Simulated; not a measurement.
**How far is this Co3Mo from the hull?**

Method: DFT PBE, scalar-relativistic, plane waves, PAW. All cells share a 420 eV cutoff and Γ-centred k meshes spaced at most about 0.3 Å⁻¹ (about 0.25 or finer for metals, 2π included). Spin is collinear.

Energies over the elements count from the elements' standard structures at the same level, with no fitted energy shifts.

Temperature and zero-point effects are left out. Another magnetic order may lie lower.

The competitors are the elements and 5 reference phases of this chemical system (from databases or known types: Co2Mo3, Co3Mo, Co7Mo6, CoMo, CoMo3), relaxed at the same level; other known phases may be missing.

The candidate was reached from: random cell.

```xyz
4
Lattice="-2.3565 2.3565 2.3565 2.3565 -2.3565 2.3565 2.3565 2.3565 -2.3565" Properties=species:S:1:pos:R:3 pbc="T T T"
Co    2.3565    0.0000    0.0000
Co    0.0000    2.3565    0.0000
Co    0.0000    0.0000    2.3565
Mo    0.0000    0.0000    0.0000
```

Question: Where does it stand against these competitors?

Answer: Not the lowest form: another structure of the same formula lies lower. Its formation energy is 0.866 eV/atom. The lowest competing phase at this composition is this:

| phase | space group | source | share of atoms | ΔE_f (eV/atom) |
| --- | --- | --- | --- | --- |
| Co3Mo | P6_3/mmc (No. 194) | COD | 1.0000 | -0.061 |

The candidate lies 0.93 eV/atom above this phase. The candidate matches no cell in the subsets of the Crystallography Open Database and the Materials Project at hand. A phase this far over the hull is unlikely to be made. It carries parallel moments up to 0.5 μB.
